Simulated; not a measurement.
With PBEsol (plane waves, PAW), Li in the 9R (Sm type) structure (R-3m) relaxes to a = 3.056 Å, c = 22.497 Å. Li on 6c has 12 nearest neighbours from 3.06 Å (anticuboctahedral); Li on 3a has 12 nearest neighbours from 3.06 Å (cuboctahedral).

Electronic character: metallic (no gap).

The first step of the workflow began from a Materials Project structure, measured or hypothetical; the Crystallography Open Database files this formula in space group No. 166, but the cells were not matched. It is not the phase usual at ambient conditions (space group No. 229). Symmetry was held in the PBEsol relaxation; its stability against distortions is not shown here. Axis ratios of metals converge slowly with the k-mesh, so a and c are less sure than the volume.

Potentials: the later of the program's two PAW sets.
